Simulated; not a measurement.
Input:

TiTe2:
```
TiTe2
1.0
    6.14534     0.00000     0.00000
    0.00000     7.04491     0.00000
    0.00000     0.00000     3.73236
Ti Te
2 4
Direct
  0.00000   0.00000   0.00000
  0.50000   0.50000   0.50000
  0.22412   0.34870   0.00000
  0.72412   0.15130   0.50000
  0.27588   0.84870   0.50000
  0.77588   0.65130   0.00000
```

This is the PBE-relaxed structure.

Question: All from plane-wave PAW PBE, unless another level is named. Predict the electronic character.

Answer: metallic (no gap).

Question: What about the formation energy from the elements (no fitted shifts)?

Answer: -0.61 eV/atom.

Question: Predict the density of states at the Fermi level.

Answer: 0.22 states/eV per atom (mean over ±0.08 eV).

Space group Pnnm. The cell is a constructed one: a structure type filled with these elements; neither database checked (COD, Materials Project) lists it. COD files the formula under space group No. 164, so this cell is another polymorph or a model. Its standing as an ambient phase is unchecked. The cell was relaxed with PBE under the symmetry of its start; its stability against distortions is not shown here. The run is not spin-polarised. The references are the lowest solids computed at this level, not always the standard phases. Spin–orbit coupling is left out wherever it is not named.

Potentials: the later of the program's two PAW sets.
